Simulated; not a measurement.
Unnamed-code input:

Unnamed-code input:
```yaml
crystal:
  lattice:
    - [-2.0022092586, 2.0022092586, 4.3573612181]
    - [2.0022092586, -2.0022092586, 4.3573612181]
    - [2.0022092586, 2.0022092586, -4.3573612181]
  atoms:
    - { symbol: Nb, position: [0.0, 0.0, 0.0] }
    - { symbol: Nb, position: [0.75, 0.25, 0.5] }
    - { symbol: O, position: [0.995323081, 0.495323081, 0.5] }
    - { symbol: O, position: [0.245323081, 0.245323081, 0.0] }
    - { symbol: O, position: [0.754676919, 0.754676919, 0.0] }
    - { symbol: O, position: [0.504676919, 0.004676919, 0.5] }
kpoints:
  mp_grid: { grid: [14, 14, 14] }
basis: { xc_grid: 2 }
hamiltonian:
  xc: pbesol
  pseudopotentials: { kind: paw }
scf:
  occupations: { method: gaussian, width: 0.05 }
relax:
  f_tol: 0.002
  max_steps: 60
  cell: { stress_tol: 0.03 }
output: { eigenvalues: true }
```

Output (shortened):

```
Relaxation: its limit of steps is 60 (relax.max_steps)
Pseudopotentials: kind: paw
Pseudopotential: Nb, paw, valence charge 13
Pseudopotential: O, paw, valence charge 6
Functional definition: PBEsol
Crystal: 6 atoms, lattice volume = 69.872 Å³
Basis set: ecut = 420 eV, 1363 PW (Γ), exchange–correlation on 72×72×72 points (8 copies of the dense FFT grid, shifted against one another)
Bands: 31, of which v1, the nominal top of the filled ones, is band 25 counted from 1 (24 counted from 0)
Symmetry: 16 space group operations
Space group: I41/amd (ITA 141), of the structure as read, at distance tolerance 4.1e-5 Å
k-points: 244 of 2744
PAW frozen core: Nb, regenerated for the run's functional, and the local potential with it
PAW frozen core: O, regenerated for the run's functional, and the local potential with it
Initial wavefunctions: pseudopotential atomic-orbital guess
Eigensolver: davidson
Functional: x = pbesol(κ = 0.804, μ = 0.12345679012345678), c = pbesol(β = 0.046)
all-band conjugate gradients solve this SCF's bands
SCF 1 converged in 6 iterations: F = -11239.605682 eV  dr2 = 2.82e-9
relax step   1: F+E_penalty+E_count = -11239.60568211 eV  Δ(F+E_penalty+E_count) = +0.000e0 eV  max|allowed force component| = 1.159e-2 eV/Å  Δτ_max = 0.0000 Å  P = -0.020 GPa  Ω = 69.872 Å³  (6 SCF iters, dr2 threshold 1.00e-7 eV, accepted)
density extrapolation: transplant  |δρ|_rms = 5.174e-2 e/Å³  SAD shift = 1.682e-3 e/Å³
Crystal: 6 atoms, lattice volume = 69.849 Å³
Initial density: handed on by an earlier stage of this run
Initial wavefunctions: those handed on with the density
SCF 2 converged in 4 iterations: F = -11239.605810 eV  dr2 = 8.04e-9
relax step   2: F+E_penalty+E_count = -11239.60580976 eV  Δ(F+E_penalty+E_count) = -1.277e-4 eV  max|allowed force component| = 2.593e-3 eV/Å  Δτ_max = 0.0008 Å  P = +0.005 GPa  Ω = 69.849 Å³  energy of the carried Pulay correction = +1.026e-4 eV  (4 SCF …
density extrapolation: transplant  |δρ|_rms = 5.176e-2 e/Å³  SAD shift = 2.903e-4 e/Å³
Crystal: 6 atoms, lattice volume = 69.857 Å³
SCF 3 converged in 3 iterations: F = -11239.605775 eV  dr2 = 3.01e-9
relax step   3: F+E_penalty+E_count = -11239.60577487 eV  Δ(F+E_penalty+E_count) = +3.489e-5 eV  max|allowed force component| = 4.416e-4 eV/Å  Δτ_max = 0.0000 Å  P = -0.010 GPa  Ω = 69.857 Å³  energy of the carried Pulay correction = +6.451e-5 eV  (3 SCF …
Crystal: 6 atoms, lattice volume = 69.857 Å³
Initial wavefunctions: pseudopotential atomic-orbital guess (no wavefunctions were taken with the density)
SCF 4 converged in 4 iterations: F = -11239.605698 eV  dr2 = 8.09e-12
relax step   4: F+E_penalty+E_count = -11239.60569791 eV  Δ(F+E_penalty+E_count) = +7.696e-5 eV  max|allowed force component| = 4.628e-4 eV/Å  Δτ_max = 0.0000 Å  P = -0.012 GPa  Ω = 69.857 Å³  stress off target by 5.54e-2 GPa  SCF on the basis re-selected at …
density extrapolation: transplant  |δρ|_rms = 5.177e-2 e/Å³  SAD shift = 3.743e-4 e/Å³
Crystal: 6 atoms, lattice volume = 69.849 Å³
SCF 5 converged in 3 iterations: F = -11239.605734 eV  dr2 = 3.08e-9
relax step   5: F+E_penalty+E_count = -11239.60573419 eV  Δ(F+E_penalty+E_count) = -3.628e-5 eV  max|allowed force component| = 4.935e-5 eV/Å  Δτ_max = 0.0002 Å  P = -0.002 GPa  Ω = 69.849 Å³  energy of the carried Pulay correction = +3.414e-5 eV  (3 SCF …
Crystal: 6 atoms, lattice volume = 69.849 Å³
SCF 6 converged in 4 iterations: F = -11239.605704 eV  dr2 = 3.18e-12
relax step   6: F+E_penalty+E_count = -11239.60570408 eV  Δ(F+E_penalty+E_count) = +3.012e-5 eV  max|allowed force component| = 5.461e-5 eV/Å  Δτ_max = 0.0000 Å  P = -0.003 GPa  Ω = 69.849 Å³  stress off target by 3.85e-3 GPa  SCF on the basis re-selected at …
SCF converged after 4 iterations
Stability not checked: this state was not tested for a lower state beside it, because too few of the mixer's solves of this state at the end of the SCF gave a …
Free energy (F): -11239.605704 eV
Harris-Foulkes:  -11239.605704 eV  (|F-HF|=1.82e-12)
Internal energy: -11239.603854 eV  (E = F + TS)
E sigma→0 (E₀):  -11239.604779 eV
Entropy (-TS):   -0.001850 eV (-0.308 meV/atom)
Fermi energy:    12.511942 eV
--- Per-component energies (eV) ---
  E_band       = -272.399141
  E_kinetic    = 1488.847607
  E_local      = -3164.732517  (includes V_loc(G=0)·N_el)
  E_nonlocal   = 429.286619
  E_hartree    = 1065.123291
  E_xc         = -640.299386
  E_vxc        = -798.876845  (∫ρ·V_xc dr)
  E_paw        = -6642.484625  (= ΣΔE_a)
  E_vpaw       = -357.180292  (= ΣTr[D̂ρ^β])
  E_aug_tail   = 0.009721  (compensation charges beyond the density's cutoff)
  E_ewald      = -3775.873133
  E_core_change = 0.518569  (= ΣΔE_core)
  E_smearing   = -0.001850  (= −TS)
  E_closure    =  0.000000  (closes the sum)
  Σ components = -11239.605704   (vs F -11239.605704, Δ=0.00e0)
--- Forces (eV/Å), atoms counted from 1 ---
  atom   1  Nb     0.00000000     0.00000000     0.00000000
  atom   2  Nb     0.00000000     0.00000000     0.00000000
  atom   3  O      0.00000000     0.00000000    -0.00005461
  atom   4  O      0.00000000     0.00000000    -0.00005461
  atom   5  O      0.00000000     0.00000000     0.00005461
  atom   6  O      0.00000000     0.00000000     0.00005461
  max |Σ_I F_I| component: 4.32e-18 eV/Å
--- Stress (GPa, compression-positive) ---
       -0.002097       0.000000       0.000000
        0.000000      -0.002097       0.000000
        0.000000       0.000000      -0.003855
  P = ⅓ Tr σ = -0.0027 GPa (-0.027 kbar)
  The stress holds the Pulay correction. Without it, at fixed plane waves, as pw.x and ABINIT print it: P = -0.7095 GPa
  The stress includes an estimate of the error left by incomplete SCF convergence (largest component  0.0000 GPa; it does not cover the PAW one-centre terms).
--- Band table (eV; the first three rows and the last of 244) ---
  k-point 0: bands = ["-43.7818", "-43.6191", "-20.2530", "-20.0617", "-20.0617", "-19.8378", "-19.8378", "-19.4980", "-7.6378", "-7.1565", "-6.7827", "-6.7413", "6.6408", "6.8105", "7.2058", "7.2058", "7.4121", "7.6069", "7.6069", "8.8322", "8.8322", …
  k-point 1: bands = ["-43.7795", "-43.6210", "-20.2617", "-20.0797", "-20.0663", "-19.8495", "-19.8291", "-19.4931", "-7.5741", "-7.1067", "-6.7397", "-6.6967", "6.5453", "6.7779", "6.8649", "7.1115", "7.4873", "7.5471", "7.5639", "8.5394", "8.7623", …
  k-point 2: bands = ["-43.7729", "-43.6264", "-20.2855", "-20.1274", "-20.0789", "-19.8821", "-19.8044", "-19.4827", "-7.3918", "-6.9648", "-6.6164", "-6.5694", "6.2747", "6.3431", "6.6956", "6.7886", "7.1714", "7.2376", "7.5356", "7.9483", "8.4975", …
  k-point 243: bands = ["-43.7011", "-43.7011", "-20.1347", "-20.1347", "-19.8849", "-19.8849", "-19.7613", "-19.7613", "-7.1843", "-7.1843", "-6.9573", "-6.9573", "6.3631", "6.3631", "7.3105", "7.3105", "8.0533", "8.0533", "8.4891", "8.4891", "8.5078", …
  band table: 31 of 31 bands, residual norms ≤ 1.0e-3 eV
--- Relaxed structure (4 steps of the walk, 4 accepted, 2 SCFs on fresh bases) ---
  F+E_penalty+E_count = -11239.60570408 eV   max|allowed force component| = 5.461e-5 eV/Å   (the final SCF, on the basis selected at the relaxed cell)
to start a new deck from the relaxed geometry:
  cell:  # Å, volume = 69.8489 Å³
    - [-2.001918924123965, 2.001918924123965, 4.3571938057168715]
    - [2.001918924123965, -2.001918924123965, 4.3571938057168715]
    - [2.001918924123965, 2.001918924123965, -4.3571938057168715]
  atoms:
    - { symbol: Nb, position: [0.0, 0.0, 0.0] }
    - { symbol: Nb, position: [0.75, 0.2500000000000001, 0.49999999999999994] }
    - { symbol: O, position: [0.9954343175402433, 0.4954343175402434, 0.49999999999999994] }
    - { symbol: O, position: [0.24543431754024317, 0.24543431754024317, 0.0] }
    - { symbol: O, position: [0.7545656824597571, 0.7545656824597571, 0.0] }
    - { symbol: O, position: [0.5045656824597569, 0.004565682459756819, 0.5] }
```

Cost: around 2.2 core-minutes (rough) on shared cores.

Space group I4_1/amd (anatase). The workflow started from a Materials Project entry (that database holds measured and hypothetical structures alike); the Crystallography Open Database copy checked does not list it. COD files the formula under space group No. 88, so this cell is another polymorph or a model. Its standing as an ambient phase is unchecked. The cell was relaxed with PBEsol under the symmetry of its start; whether a distortion lowers the energy is not shown. The run is not spin-polarised. Scalar-relativistic: spin–orbit coupling is off unless named, which matters more the heavier the elements.

Potentials: the later of the program's two PAW sets.

The unnamed code is a plane-wave DFT program.
